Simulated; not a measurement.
## RaCu3 in the AuCu3-type structure

Computed with an electronic-structure code (plane waves, PAW, 600 eV cutoff): PBEsol, scalar-relativistic, no spin polarisation, 8×8×8 k-mesh, Gaussian smearing of 0.05 eV; PAW files: the program's generated set soft_2.

```xyz
4
Lattice="4.3896 0.0000 0.0000 0.0000 4.3896 0.0000 0.0000 0.0000 4.3896" Properties=species:S:1:pos:R:3 pbc="T T T"
Ra    0.0000    0.0000    0.0000
Cu    0.0000    2.1948    2.1948
Cu    2.1948    2.1948    0.0000
Cu    2.1948    0.0000    2.1948
```

This is a trial structure made by placing the elements on a prototype's sites, so it needn't be the stable form.

Question: Which orbitals carry the states at the Fermi level, and how many states are there?

Answer: Within 0.1 eV of it: Cu 4s 79 %, Cu 3d 16 % (shares among the projected shells; no valence p shell of Cu is among them). The density of states at the Fermi level is about 2.8 states/eV per cell, averaged over 0.3 eV.

Density of states (tetrahedra, averaged over 0.5 eV; states/eV per cell of 4 atoms; energy in eV from the Fermi level; projections on Löwdin-orthogonalised atomic orbitals, summed over sites):

```csv
E,total,Cu 3d,Cu 4s,Ra 7s,Ra 6p,Ra 6s
-6.10,0.0,0.0,0.0,0.0,0.0,0.0
-5.60,0.1,0.0,0.1,0.1,0.0,0.0
-5.10,0.3,0.0,0.1,0.1,0.0,0.0
-4.60,0.5,0.0,0.2,0.1,0.0,0.0
-4.10,0.9,0.1,0.4,0.2,0.1,0.0
-3.60,4.1,2.1,1.6,0.1,0.1,0.0
-3.10,15.0,13.7,0.8,0.2,0.1,0.0
-2.60,26.7,25.8,0.3,0.1,0.2,0.0
-2.10,16.6,15.7,0.5,0.1,0.2,0.0
-1.60,1.4,0.5,0.4,0.3,0.0,0.0
-1.10,1.1,0.3,0.4,0.3,0.0,0.0
-0.60,1.6,0.4,0.9,0.1,0.0,0.0
-0.10,2.5,0.4,1.7,0.0,0.1,0.0
0.40,1.9,0.2,0.9,0.2,0.0,0.0
0.90,1.7,0.1,0.4,0.3,0.0,0.0
1.40,2.8,0.1,0.2,0.1,0.0,0.0
1.90,2.8,0.1,0.1,0.1,0.0,0.0
2.40,2.5,0.0,0.1,0.0,0.0,0.0
2.90,1.8,0.0,0.2,0.1,0.0,0.0
3.40,1.0,0.0,0.1,0.0,0.0,0.0
3.90,2.0,0.0,0.2,0.1,0.0,0.0
```

With 77 valence electrons in the calculation's cell and no magnetic order, the bands, two electrons each, can't all be full or empty: band theory demands a metal. (Only strong correlation, outside this picture, could make a Mott insulator of it.)

For elements this heavy, spin–orbit coupling would shift levels and gaps; it isn't included here.

Timing: the PBEsol single point behind this (4 atoms in its input) needed 12 s of wall time on 4 threads (processor not recorded). The program was a development build.
